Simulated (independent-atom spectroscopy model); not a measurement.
Ion backscattering of SbRu

Material: SbRu, density 10.193 g/cm³ (from a cell in the Crystallography Open Database). Simulated ion backscattering from a thin film (Rutherford cross sections with L'Ecuyer screening, mean atomic weights, no energy loss or resonances); ideal resolution, and atoms about as light as the ion give no peak.

Conditions: 2.3 MeV ⁴He ions, scattering angle 170°.

```
energy (keV)  assignment  relative intensity  kinematic factor  cross section (b/sr)
        1965          Ru                74.5            0.8545                  1.91
        2019          Sb               100.0            0.8776                  2.56
```
